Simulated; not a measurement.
**Stress against strain in YSi₂**

```xyz
3
Lattice="3.8300 0.0000 0.0000 -1.9150 3.3169 0.0000 0.0000 0.0000 4.1400" Properties=species:S:1:pos:R:3 pbc="T T T"
Y     0.0000    0.0000    0.0000
Si    0.0000    2.2113    2.0700
Si    1.9150    1.1056    2.0700
```

Atom numbers follow the list: Y1, Si2, Si3.

The geometry is COD entry 4344493, unchecked; take it as a test cell.

Spin polarisation is left out, and whether a magnetic state lies lower isn't shown here.

The calculation used DFT, PBEsol, all-electron LAPW, scalar-relativistic.

The runs use a Γ-centred 12×12×10 k mesh, Fermi–Dirac smearing of 0.05 eV, basis error target 1 meV/atom, no spin polarisation.

The strain is applied along the Cartesian axes of the cell as listed (the other components stay zero). Fractional coordinates are held (clamped ions).

σ is the change of stress from the unstrained cell, whose pressure is 9.28 GPa (positive in compression); in σ tension is positive, so slopes are stress–strain coefficients at that pressure. In a metal the k mesh adds noise.

Only quantities that a quadratic follows smoothly over the whole series are listed; rougher ones are left out.

| εzz | σzz (GPa) | σxx (GPa) |
| --- | --- | --- |
| -0.0200 | -3.39 | -1.48 |
| 0.0000 | 0.00 | 0.00 |
| 0.0100 | 1.61 | 0.67 |
| 0.0200 | 3.13 | 1.30 |

Question: Fit the series and read off the stiffness at zero strain.

Answer: Least-squares fits y = p0 + p1 x + p2 x² to the rows give σzz (GPa): p1 = 163, p2 = -340; σxx (GPa): p1 = 69.5, p2 = -220. So C33 = 163 GPa and C13 = 69 GPa, for these axes.

Question: One run, at εzz = -0.0100, is withheld. Predict its row.

Answer: The fits give -1.66, -0.72; the run gave -1.67, -0.71.

Time and hardware: 5 timed runs behind this (inputs of 3 atoms) took 44 to 63 s of wall time each (median 46 s), on one thread of Arm Neoverse V1 or Arm Neoverse V2. Launch command: `dft run input.yaml --threads 1 --pin off --max-ram 4096MiB --backend cpu --events-out ev --progress --plain --runs-dir out`. The hosts were shared with other jobs. The program was a development build.
